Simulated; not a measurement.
TiPbO3 (cubic perovskite)

```yaml
crystal:
  lattice:
    - [3.96644, 0.00000, 0.00000]
    - [0.00000, 3.96644, 0.00000]
    - [0.00000, 0.00000, 3.96644]
  atoms:
    - { symbol: Pb, position: [0.00000, 0.00000, 0.00000] }
    - { symbol: Ti, position: [0.50000, 0.50000, 0.50000] }
    - { symbol: O, position: [0.00000, 0.50000, 0.50000] }
    - { symbol: O, position: [0.50000, 0.50000, 0.00000] }
    - { symbol: O, position: [0.50000, 0.00000, 0.50000] }
```

E(V) scan at fixed shape, V₀ the volume above. Symmetry pins the atoms to their sites.

The numbers are results of PBE (plane waves to 420 eV, PAW, scalar-relativistic), not measurements. k mesh 8×8×8 (Γ-centred), Fermi-Dirac smearing 0.05 eV. Stress and pressure are positive under compression. Spin-orbit coupling is left out, though Pb is heavy. This is a high-temperature form of TiPbO3. TiPbO3 is run without spin polarisation. TiPbO3 was relaxed with its symmetry unable to fall.

At one point of the scan the stress tensor (GPa) is:

```
  -18.4      0.0      0.0
    0.0    -18.4      0.0
    0.0      0.0    -18.4
```

Which point is it?
(A) V/V₀ = 1.120
(B) V/V₀ = 1.160
(C) V/V₀ = 1.040
(D) V/V₀ = 1.080

B, V/V₀ = 1.160

(A scan under strain: stresses follow from slopes of the energy per volume, elastic moduli from its curvatures.)
